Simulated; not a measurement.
A starting guess for GeOs:

```
CELL_PARAMETERS angstrom
      3.47098     0.00000     0.00000
     -1.73549     3.00596     0.00000
      0.00000     0.00000     3.38750
ATOMIC_POSITIONS crystal
  Os 0.00000 0.00000 0.00000
  Ge 0.66667 0.33333 0.50000
```

Q: What pressure does DFT-r²SCAN with PAW potentials find here?

A: -22.3 GPa.

Q: Cell and atoms are relaxed under the start's symmetry. What changes?

A: The volume shrinks by 10.8 % and the energy changes by -290 meV/atom; space group P-6m2. Structure at the end of this first relaxation, on a coarse k-mesh:
```
CELL_PARAMETERS angstrom
      3.50638     0.00000     0.00000
     -1.75319     3.03661     0.00000
      0.00000     0.00000     2.96131
ATOMIC_POSITIONS crystal
  Os 0.00000 0.00000 0.00000
  Ge 0.66667 0.33333 0.50000
```

The cell is a constructed one: a structure type filled with these elements; neither database checked (COD, Materials Project) lists it. Its standing as an ambient phase is unchecked. Symmetry was held in the r²SCAN relaxation; its stability against distortions is not shown here. The run is not spin-polarised. Spin–orbit coupling is left out wherever it is not named.

Potentials: the earlier of the program's two PAW sets. The files were generated under PBE; for other functionals the program regenerates the frozen cores, and for LDA and PBEsol the local potential too.
